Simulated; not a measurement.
Starting cell, Mg$_{2}$Si (antifluorite type, space group Fm-3m):

```xyz
3
Lattice="0.0000 3.1630 3.1630 3.1630 0.0000 3.1630 3.1630 3.1630 0.0000" Properties=species:S:1:pos:R:3 pbc="T T T"
Si     0.0000     0.0000     0.0000
Mg     1.5815     1.5815     1.5815
Mg     4.7445     4.7445     4.7445
```

In this cell atom 2 (Mg, nearest neighbour Si at 2.739 Å; its periodic images, 4.5 Å or more away, move with it) is moved by s towards the nearest neighbour, unit vector (-0.577, -0.577, -0.577); all other atoms and the cell stay fixed.

Computed with PBEsol (plane waves to 420 eV, PAW, scalar-relativistic). k mesh 7×7×7 (Γ-centred), Fermi-Dirac smearing 0.05 eV. E stands for the smeared free energy. As the smearing reaches across the gap at some points, energies and forces of such displacements shift with the k mesh and the smearing. Mg2Si was relaxed with its symmetry unable to fall. ΔE is measured from the undisplaced structure. The last digit holds for this mesh only.

| s (Å) | ΔE (meV/cell) |
|---|---|
| -0.820 | 779.3 |
| -0.656 | 566.6 |
| -0.492 | 361.0 |
| -0.328 | withheld |
| -0.164 | 51.1 |
| 0.000 | 0.0 |
| 0.164 | 65.1 |
| 0.328 | 296.7 |
| 0.492 | 771.2 |
| 0.656 | 1612.4 |
| 0.820 | 3016.7 |

Problem. Fit a polynomial form (powers 2, 3, 4) to the given rows and predict ΔE at s = -0.328.

Solution. Least squares on the 10 given rows: ΔE = (2038)·s² + (1982)·s³ + (1166)·s⁴, in meV/cell with s in Å; root-mean-square residual 24.61 meV/cell. At -0.328 the fit gives 162.8 meV/cell; the calculation gives 181.3 meV/cell, so the interpolation is off by -18.5 (-10.2 %). The quadratic term alone would give 219.3 meV/cell.

(For displaced atoms, the force is minus the slope of the energy, and its curvature is a force constant, which sets phonon frequencies.)
